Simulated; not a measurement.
### Question
SiO2 in space group Fd-3m (No. 227; Si on 8a, O on 16c) is relaxed with PBE in a plane-wave PAW code. What lattice parameters of the conventional cell result?

### Answer
a = 7.461 Å.

### Question
Is it a metal or does it have a gap at this level?

### Answer
A gap of 5.37 eV.

This is a known high-temperature phase of the composition, computed here at zero pressure and temperature. The PBE relaxation kept the symmetry of its start; whether a distortion lowers the energy is not shown.

Potentials: the later of the program's two PAW sets.
